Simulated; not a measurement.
**Formation energy of RaAg2 in the MoPt2-type structure**

Computed with an electronic-structure code (plane waves, PAW, 600 eV cutoff): PBE, scalar-relativistic, no spin polarisation, 10×10×10 k-mesh, Gaussian smearing of 0.05 eV. The datasets are the program's generated set soft_2.

This is a trial structure made by placing the elements on a prototype's sites, so it needn't be the stable form.

The structure is orthorhombic, space group Immm (No. 71). The conventional cell has a = 4.524 Å, b = 4.555 Å, c = 9.788 Å, α = 90.00°, β = 90.00°, γ = 90.00°. Ra (site symmetry mmm) is surrounded by 10 Ag at 3.42 to 3.53 Å. Ag (site symmetry mm2) is surrounded by 1 Ag at 2.95 Å. (Neighbours are counted to 15 % beyond the shortest distance.)

The elements were computed in their standard states with the same datasets, cutoff and functional (metals past bismuth relaxed, though not below 94.5 % of their measured volumes, the rest of the way estimated from pressure and bulk modulus). Total energies depend on the potentials used, so only differences within one code and one set of settings carry meaning.

Energy of the relaxed cell (3 atoms, smearing extrapolated to zero): -30539.352 eV. Elements, in eV/atom: Ra -15358.192, Ag -7590.558.

Question: What is the formation energy?

Answer: [-30539.352 − (1 × -15358.192 + 2 × -7590.558)] / 3 = -0.01 eV/atom, or -1 kJ per mole of atoms.

The value is for 0 K, without zero-point energy. A negative value shows stability against the elements alone, not against other compounds or structures.

Scalar-relativistic only: spin–orbit splittings of the heavy atoms' levels are missing.

Wall time of the runs with 3 atoms in the input, where recorded: PBE fixed-volume relaxation (6 runs), 3.7 to 4.4 min each; PBE single point, 4.3 min. They ran on 2 threads (processor not recorded). The times give a sense of scale, and aren't a controlled comparison. The program was a development build.
